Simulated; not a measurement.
Data:

SiSe2:
```
SiSe2
1.0
   -2.99366     4.87288     2.92387
    2.99366    -4.87288     2.92387
    2.99366     4.87288    -2.92387
Se Si
4 2
Cartesian
  1.71612   3.67497   2.92387
  1.27754  -1.19791   2.92387
  1.71612   6.07079   0.00000
  1.27754   1.19791   0.00000
  0.00000   0.00000   4.38580
  0.00000   0.00000   1.46193
```

This is the r²SCAN+D4-relaxed structure. Tensor components refer to the Cartesian frame of this cell.

Task: All from DFT-r²SCAN+D4 with PAW potentials, unless another level is named. Predict the highest zone-centre frequency (without LO–TO term).

Result: 507 cm^-1.

Task: What about the elastic constants (relaxed ions, GPa)?

Result: C11 = 13.5, C22 = 12.0, C33 = 99.2, C12 = 9.9, C13 = -1.5, C23 = 4.9, C44 = 5.3, C55 = 0.4, C66 = 9.3.

Space group Ibam. The r²SCAN+D4 relaxation kept the symmetry of its start; of distortions, only those at the zone centre were tested.

Potentials: the later of the program's two PAW sets.
